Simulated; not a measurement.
# Stress against strain in Y

```xyz
1
Lattice="0.0000 2.4850 2.4850 2.4850 0.0000 2.4850 2.4850 2.4850 0.0000" Properties=species:S:1:pos:R:3 pbc="T T T"
Y     0.0000    0.0000    0.0000
```

The cell is COD entry 1534898, as deposited and not checked against the literature; nothing was relaxed.

Level of theory: DFT, LDA, all-electron LAPW, scalar-relativistic.

The runs use a Γ-centred 13×13×13 k mesh, Fermi–Dirac smearing of 0.05 eV, basis error target 1 meV/atom, no spin polarisation.

The strain is applied along the Cartesian axes of the cell as listed (the other components stay zero). Fractional coordinates are held (clamped ions).

σ is the change of stress from the unstrained cell, whose pressure is -1.74 GPa (positive in compression); in σ tension is positive, so slopes are stress–strain coefficients at that pressure. In a metal the k mesh adds noise.

Only quantities that a quadratic follows smoothly over the whole series are listed; rougher ones are left out.

| εxx = εyy | σzz (GPa) | σxx (GPa) |
| --- | --- | --- |
| -0.0200 | -1.25 | -1.95 |
| 0.0000 | 0.00 | 0.00 |
| 0.0100 | 0.56 | 0.87 |
| 0.0200 | 1.07 | 1.67 |

Q: Fit the series and read off the stiffness at zero strain.

A: Least-squares fits y = p0 + p1 x + p2 x² to the rows give σzz (GPa): p1 = 58, p2 = -230; σxx (GPa): p1 = 90.5, p2 = -350. So 2 C12 = 58 GPa and C11 + C12 = 90 GPa.

Q: One run, at εxx = εyy = -0.0100, is withheld. Predict its row.

A: The fits give -0.60, -0.94; the run gave -0.60, -0.94.

Time and hardware: 5 timed runs behind this took 5.1 to 12 s of wall time each (median 12 s), on one thread of Arm Neoverse V2 or Intel Xeon 6975P-C (Granite Rapids). Launch command: `dft run input.yaml --threads 1 --pin off --max-ram 3072MiB --backend cpu --events-out ev --progress --plain --runs-dir out`. The hosts were shared, so the times are rough. The program was a development build.
